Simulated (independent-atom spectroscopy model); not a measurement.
Simulated ion backscattering from a thin film (Rutherford cross sections with L'Ecuyer screening, mean atomic weights, no energy loss or resonances); ideal resolution, and atoms about as light as the ion give no peak. Conditions: 1 MeV ⁴He ions, scattering angle 120°.

Q: Which composition gives this spectrum?

```csv
energy (keV),relative intensity
638,5.0
918,100.0
```

In this model the signal per atom, relative to the largest, is 0.0500 for the peak at 638, 1.00 for the peak at 918.

A. CeAl
B. Ce₃Al₁₁
C. CeAl₂
D. CeAl₃

A: A. Assignments: 638 Al, 918 Ce. Intensity over signal per atom gives Al 5.0/0.0500 ≈ 100, Ce 100.0/1.00 ≈ 100, in the ratio 1 : 1.
